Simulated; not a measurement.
hypothetical NbP (CsCl type)

```
NbP
1.0
    3.10991     0.00000     0.00000
    0.00000     3.10991     0.00000
    0.00000     0.00000     3.10991
Nb P
1 1
Cartesian
  0.00000   0.00000   0.00000
  1.55496   1.55496   1.55496
```

The slice is a {100} plane (indices of the conventional cell) through the point (0.500, 0.500, 0.500) (fractional), spanned by u = [100] and v = [010] in vectors of this cell: u (3.11 Å) and v (3.11 Å, at 90° to u). It covers one period; positions are fractions (u, v).

These are PBE (plane waves to 420 eV, PAW, scalar-relativistic) values and carry that method's errors. k mesh 15×15×15. Near the nuclei the fields are pseudised (PAW); where an atom keeps semicore shells as valence, they peak there. NbP is run without spin polarisation. NbP was placed on the CsCl prototype; in this space group it isn't among the measured cells at hand, so it is a hypothetical phase, unless it forms under other conditions. NbP was relaxed with its symmetry unable to fall.

Task: Sketch the electron localisation function (ELF) on this plane as a map.

Result: 
```
|xxxxx4898763100013678984xxxx|
|xxxxx6899763100013679986xxxx|
|xxxx479997631000136799974xxx|
|xxx47999975310001357999974xx|
|4467999987531000135789999764|
|7889999986531101135689999988|
|8999999876431111134678999999|
|8899988765321111123567889998|
|7777776654322111223456677777|
|6666555433222212222334555666|
|3333333322222222222223333333|
|1111111112222222222211111111|
|0000001111222222222111100000|
|0000000111122222221111000000|
|0000001111222222222111100000|
|1111111112222222222211111111|
|3333333322222222222223333333|
|6666555433222212222334555666|
|7777776654322111223456677777|
|8899988765321111123567889998|
|8999999876431111134678999999|
|7889999986531101135689999988|
|4467999987531000135789999764|
|xxx47999975310001357999974xx|
|xxxx479997631000136799974xxx|
|xxxxx6899763100013679986xxxx|
|xxxxx4898763100013678984xxxx|
|xxxxx4788763100013678874xxxx|
```
Scale: ten equal steps from 0.20 (start of '0') to 0.80 (end of '9'), in the order '0123456789'. Values: electron localisation function (ELF). The map has 28 points along u (one character each, u = 0 at the left) and 28 along v (v = 0 in the bottom row). Points within 0.5 Å of a nucleus are blanked (x), as the pseudised field means little there.
